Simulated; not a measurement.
With plane-wave PAW r²SCAN, BaTiO$_{3}$ in the orthorhombic phase (Amm2; Ba on 2a, Ti on 2b, O on 4e, O on 2a) relaxes to a = 3.964 Å, b = 5.716 Å, c = 5.748 Å. Ba has 12 nearest neighbours from 2.77 Å (cuboctahedral). Against the elements it lies at -3.38 eV/atom, with no fitted shifts.

It is gapped at this level: 2.66 eV (indirect). HSE06 on the same cell gives 3.74 eV. Gap from r²SCAN with spin–orbit coupling: 2.66 eV. Electrons at the band edge weigh 0.55, 0.91, 1.4 mₑ (principal values). The hole mass is 0.91, 1.6, 2.4 mₑ (principal values).

An equation-of-state fit gives a bulk modulus of 111 GPa. Born charges are Ba +2.76, Ti +6.04, O -3.10 to -2.85 e. Without the LO–TO term the highest mode at Γ lies at 544 cm⁻¹. Bader charges are Ba +1.58, Ti +2.29, O -1.31 to -1.28 e.

This is a known low-temperature phase of the composition, computed here at zero pressure and temperature. Symmetry was held in the r²SCAN relaxation. At this level the phase is dynamically unstable (imaginary phonons). No spin polarisation was allowed. The references are the lowest solids computed at this level, not always the standard phases (solids in place of the gases). Scalar-relativistic: spin–orbit coupling is off unless named, which matters more the heavier the elements.

Potentials: the earlier of the program's two PAW sets. The files were generated under PBE; for other functionals the program regenerates the frozen cores, and for LDA and PBEsol the local potential too.
